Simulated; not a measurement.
Al$_{2}$ZnTe$_{4}$:
```yaml
crystal:
  lattice:
    - [-3.02139, 3.02139, 5.95217]
    - [3.02139, -3.02139, 5.95217]
    - [3.02139, 3.02139, -5.95217]
  atoms:
    - { symbol: Al, position: [0.25000, 0.75000, 0.50000] }
    - { symbol: Al, position: [0.50000, 0.50000, 0.00000] }
    - { symbol: Zn, position: [0.00000, 0.00000, 0.00000] }
    - { symbol: Te, position: [0.62705, 0.13113, 0.02175] }
    - { symbol: Te, position: [0.86887, 0.89062, 0.49592] }
    - { symbol: Te, position: [0.10938, 0.60530, 0.97825] }
    - { symbol: Te, position: [0.39470, 0.37295, 0.50408] }
```

Relaxed with r²SCAN. Special points in fractions of this cell's reciprocal vectors: Γ (0.000, 0.000, 0.000); X (0.000, 0.000, 0.500); P (0.250, 0.250, 0.250); N (0.000, 0.500, 0.000); M (0.500, 0.500, -0.500); S (0.314, 0.686, -0.314); S0 (-0.314, 0.314, 0.314); R (-0.129, 0.129, 0.500); G (0.500, 0.500, -0.129).

Question: List the band energies nearest the valence-band maximum at these points for DFT-r²SCAN with PAW potentials.

Answer: In eV from the valence-band maximum; about four levels below and three above (degenerate sets whole), none deeper than 8.9 eV; points with the same levels are listed once.

```json
[
 {"k": "Γ", "below": "-1.79 -1.79 -0.04 0.00 0.00", "above": "2.18 2.50 3.04"},
 {"k": "X", "below": "-1.05 -0.49 -0.49 -0.21", "above": "2.16 2.82 3.46"},
 {"k": "P", "below": "-1.02 -0.93 -0.49 -0.36", "above": "2.88 3.02 3.11"},
 {"k": "N", "below": "-1.63 -1.18 -1.03 -0.44", "above": "3.51 3.62 3.73"},
 {"k": "M", "below": "-1.41 -1.41 -0.75 -0.75", "above": "2.15 2.48 2.50 2.50"},
 {"k": "S", "below": "-1.59 -1.37 -0.70 -0.41", "above": "2.69 3.45 3.63"},
 {"k": "R", "below": "-1.10 -0.67 -0.57 -0.45", "above": "2.47 3.10 3.92"}
]
```

Space group I-4. The workflow started from a Materials Project entry (that database holds measured and hypothetical structures alike); the Crystallography Open Database files this formula in space group No. 82, but the cells were not matched. Its standing as an ambient phase is unchecked. Symmetry was held in the r²SCAN relaxation; whether a distortion lowers the energy is not shown. Spin–orbit coupling is left out wherever it is not named.

Potentials: the later of the program's two PAW sets.
